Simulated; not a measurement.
AlRh (CsCl type, Pm-3m) under volume change, LDA (plane waves, PAW), scaled uniformly.

```
V (Å³/atom)  E − E(relaxed) (meV/atom)  P (GPa)
-----------  -------------------------  -------
11.661                            86.9    26.34
12.046                            36.4    16.06
12.430                             8.6     7.36
12.815                             0.0     0.00
13.199                             7.7    -6.24
13.583                            29.2   -11.51
13.968                            62.3   -15.97
```

### Question
What does a third-order Birch–Murnaghan fit give for V₀, B₀ and B′?

### Answer
V₀ = 12.81 Å³/atom, B₀ = 225 GPa, B′ = 4.5.

The workflow started from a Materials Project entry (that database holds measured and hypothetical structures alike); the Crystallography Open Database copy checked does not list it. Whether it is the stable phase at ambient conditions was not checked. The cell was relaxed with LDA under the symmetry of its start; whether a distortion lowers the energy is not shown. No spin polarisation was allowed.

Potentials: the earlier of the program's two PAW sets. The files were generated under PBE; for other functionals the program regenerates the frozen cores, and for LDA and PBEsol the local potential too.
